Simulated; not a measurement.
A starting guess for BiB:

```yaml
crystal:
  lattice:
    - [3.96325, 0.00000, 0.00000]
    - [-1.98163, 3.43228, 0.00000]
    - [0.00000, 0.00000, 6.49089]
  atoms:
    - { symbol: B, position: [0.66667, 0.33333, 0.00000] }
    - { symbol: B, position: [0.33333, 0.66667, 0.50000] }
    - { symbol: Bi, position: [0.66667, 0.33333, 0.62520] }
    - { symbol: Bi, position: [0.33333, 0.66667, 0.12520] }
```

Question: What pressure and largest force component does DFT-PBE with PAW potentials find here?

Answer: -3.2 GPa and 0.03 eV/Å.

Question: Cell and atoms are relaxed under the start's symmetry. What changes?

Answer: The volume shrinks by 5.0 % and the energy changes by -12 meV/atom; space group P6_3mc. Structure at the end of this first relaxation, on a coarse k-mesh:
```yaml
crystal:
  lattice:
    - [3.89032, 0.00000, 0.00000]
    - [-1.94516, 3.36912, 0.00000]
    - [0.00000, 0.00000, 6.40095]
  atoms:
    - { symbol: B, position: [0.66667, 0.33333, 0.00008] }
    - { symbol: B, position: [0.33333, 0.66667, 0.50008] }
    - { symbol: Bi, position: [0.66667, 0.33333, 0.62512] }
    - { symbol: Bi, position: [0.33333, 0.66667, 0.12512] }
```

The cell is a constructed one: a structure type filled with these elements; neither database checked (COD, Materials Project) lists it. Whether it is the stable phase at ambient conditions was not checked. The cell was relaxed with PBE under the symmetry of its start; whether a distortion lowers the energy is not shown. Spin–orbit coupling is left out wherever it is not named.

Potentials: the later of the program's two PAW sets.
